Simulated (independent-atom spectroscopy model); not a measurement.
**Ta₆V₃Ni₃C₂: ion backscattering**

Material: Ta₆V₃Ni₃C₂, density 12.489 g/cm³ (from a DFT-relaxed cell). Calculated for a thin film: kinematic factor at the mean atomic weight, Rutherford cross section in the laboratory frame with L'Ecuyer screening, area = atoms × cross section. Energy loss, isotope splitting and nuclear resonances are left out, resolution is ideal, and atoms about as light as the ion give no peak.

Input settings:

```yaml
task: "rbs"
elements: ["Ta", "V", "Ni", "C"]
counts: [6, 3, 3, 2]
density: 12.489   # g/cm^3
ion: "He"
ion_energy: 2.0   # MeV
scattering_angle: 170   # deg
```

Conditions: 2 MeV ⁴He ions, scattering angle 170°.

| energy (keV) | assignment | relative intensity | kinematic factor | cross section (b/sr) |
| --- | --- | --- | --- | --- |
| 505 | C | 0.18 | 0.2526 | 0.0375 |
| 1463 | V | 5.0 | 0.7316 | 0.685 |
| 1525 | Ni | 7.4 | 0.7625 | 1.02 |
| 1832 | Ta | 100.0 | 0.9159 | 6.90 |
